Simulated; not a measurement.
Here is the system:

AlPd:
```yaml
crystal:
  lattice:
    - [3.04171, 0.00000, 0.00000]
    - [0.00000, 3.04171, 0.00000]
    - [0.00000, 0.00000, 3.04171]
  atoms:
    - { symbol: Pd, position: [0.00000, 0.00000, 0.00000] }
    - { symbol: Al, position: [0.50000, 0.50000, 0.50000] }
```

This is the PBEsol-relaxed structure.

Q: All from DFT-PBEsol with PAW potentials, unless another level is named. Give the formation energy from the elements (no fitted shifts).

A: -0.90 eV/atom.

Q: What about the density of states at the Fermi level?

A: 0.32 states/eV per atom (mean over ±0.08 eV).

Space group Pm-3m (CsCl type). The start of the workflow was typed in or built on a structure type; the Crystallography Open Database copy checked does not list it. Whether it is the stable phase at ambient conditions was not checked. The PBEsol relaxation kept the symmetry of its start; whether a distortion lowers the energy is not shown. No spin polarisation was allowed. The references are the lowest solids computed at this level, not always the standard phases. Spin–orbit coupling is left out wherever it is not named.

Potentials: the earlier of the program's two PAW sets. The files were generated under PBE; for other functionals the program regenerates the frozen cores, and for LDA and PBEsol the local potential too.
